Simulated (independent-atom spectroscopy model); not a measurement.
## La₃HfSb₅: ion backscattering

Material: La₃HfSb₅, density 7.72 g/cm³ (from a DFT-relaxed cell). Calculated for a thin film: kinematic factor at the mean atomic weight, Rutherford cross section in the laboratory frame with L'Ecuyer screening, area = atoms × cross section. Energy loss, isotope splitting and nuclear resonances are left out, resolution is ideal, and atoms about as light as the ion give no peak.

Input settings:

```yaml
task: "rbs"
elements: ["La", "Hf", "Sb"]
counts: [3, 1, 5]
density: 7.72   # g/cm^3
ion: "He"
ion_energy: 2.0   # MeV
scattering_angle: 120   # deg
```

Conditions: 2 MeV ⁴He ions, scattering angle 120°.

| energy (keV) | assignment | relative intensity | kinematic factor | cross section (b/sr) |
| --- | --- | --- | --- | --- |
| 1812 | Sb | 100.0 | 0.9061 | 5.93 |
| 1834 | La | 74.9 | 0.9172 | 7.40 |
| 1870 | Hf | 39.7 | 0.9349 | 11.8 |

Question: How do the shares of the listed intensity compare with the atomic fractions?

Answer: Sb: 46.6 % of the intensity, 55.6 % of the atoms; La: 34.9 % of the intensity, 33.3 % of the atoms; Hf: 18.5 % of the intensity, 11.1 % of the atoms. The Rutherford cross section grows roughly as Z².
